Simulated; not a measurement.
The calculation used an electronic-structure code, DFT PBEsol, scalar-relativistic, plane waves, PAW.

Plane waves to 420 eV, a k mesh through Γ of 18×18×6 on the computed 4-atom cell and Gaussian smearing (0.10 eV); no spin polarisation.

```yaml
crystal:
  lattice:
    - [2.98659, 0.00000, 0.00000]
    - [-1.49330, 2.58647, 0.00000]
    - [0.00000, 0.00000, 9.50836]
  atoms:
    - { symbol: Mo, position: [0.00000, 0.00000, 0.00000] }
    - { symbol: Zr, position: [0.00000, 0.00000, 0.50000] }
    - { symbol: Zr, position: [0.66667, 0.33333, 0.24533] }
    - { symbol: Zr, position: [0.66667, 0.33333, 0.75467] }
```

Task: Is this geometry at equilibrium? Which atom feels the largest force?

Result: It isn't. Atom 3 (Zr) feels (0.00, 0.00, -0.88) eV/Å, 0.876 eV/Å in size, and symmetry-related atoms feel the same size.

Task: Give all forces and the stress.

Result:
```
atom Fx Fy Fz
 Mo1  0.000  0.000   0.000
 Zr2  0.000  0.000   0.000
 Zr3  0.000  0.000  -0.876
 Zr4  0.000  0.000   0.876
```
Stress (GPa, compression positive):
```
12.90  0.00  0.00
 0.00 12.90  0.00
 0.00  0.00 15.94
```

The PBEsol single point behind this (4 atoms in its input) needed 54 s on one thread (processor not recorded). Command: `dft run input.yaml --threads 1 --pin off --max-ram 1331MiB --backend cpu --events-out ev --progress --plain --runs-dir out`. The program was a development build.
